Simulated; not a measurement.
Simulated. Plane-wave DFT: natural occupations of the f shells on orthogonalised atomic orbitals at the end of the run, rising, by spin; atoms or cell relaxed as the task says.

```
cell
1.0
    -4.4572    5.5153    0.0000
    -4.4572   -5.5153    0.0000
     0.0000    0.0000    9.7597
Ag Al Gd Eu
10 10 1 3
Direct
  0.7508 0.2520 0.3224
  0.2524 0.7547 0.3172
  0.5019 0.5000 0.8326
  0.9958 0.0022 0.8302
  0.4992 0.4978 0.1646
  0.9988 0.9977 0.1637
  0.7549 0.2538 0.6811
  0.2466 0.7529 0.6791
  0.5005 0.9999 0.4998
  0.0004 0.4945 0.5017
  0.2502 0.2525 0.9991
  0.7500 0.7558 0.9974
  0.6228 0.8691 0.2553
  0.1260 0.3774 0.2546
  0.3737 0.1290 0.7438
  0.8717 0.6250 0.7457
  0.3686 0.1291 0.2522
  0.8748 0.6295 0.2509
  0.6288 0.8784 0.7455
  0.1299 0.3722 0.7474
  0.7496 0.2501 0.0027
  0.2470 0.7509 0.0020
  0.4966 0.5007 0.5048
  0.9979 0.0028 0.5015
```

Starting moments (μB): Gd 7, Eu number 1 6, Eu number 2 6, Eu number 3 6; others 0.

cell charge: 0 e
spin: collinear
scf start: searched state
lower state search: off
functional: PBE
wave cutoff: 420 eV
k mesh: 4, 4, 2
k shift: 0, 0, 0 mesh steps
gaussian smearing: 0.05 eV
task: relax cell and atoms

How are the f shells occupied at the end?



```csv
shell atom,shell element,shell spin,shell occupation 1 (e),shell occupation 2 (e),shell occupation 3 (e),shell occupation 4 (e),shell occupation 5 (e),shell occupation 6 (e),shell occupation 7 (e)
21,Gd,up,1,1,1,1,1,1,1
21,Gd,down,0.01,0.02,0.02,0.02,0.03,0.03,0.03
22,Eu,up,0.94,0.95,0.96,0.97,0.97,0.97,0.99
22,Eu,down,0,0,0,0,0,0,0.01
23,Eu,up,0.94,0.96,0.96,0.97,0.97,0.99,0.99
23,Eu,down,0,0,0,0,0,0,0
24,Eu,up,0.94,0.96,0.96,0.97,0.97,0.99,0.99
24,Eu,down,0,0,0,0,0,0,0
```

Caveats: 4f shell without a U, which puts 4f levels too near the Fermi level; Gd without a U keeps its half-filled shell, but its 4f levels lie too near the Fermi level; occupations loosely converged; open f or d shells may hold a state above the lowest.

The PBE cell relaxation behind this (24 atoms in its input) took 6.5 min (wall time) on 8 threads of Arm Neoverse V2, with a peak memory of 4.9 GiB. Launch command: `dft run input.yaml --threads 8 --pin off --max-ram 14336MiB --backend cpu --events-out ev --progress --plain --runs-dir out`. The host was shared with other jobs. The program was a development build.
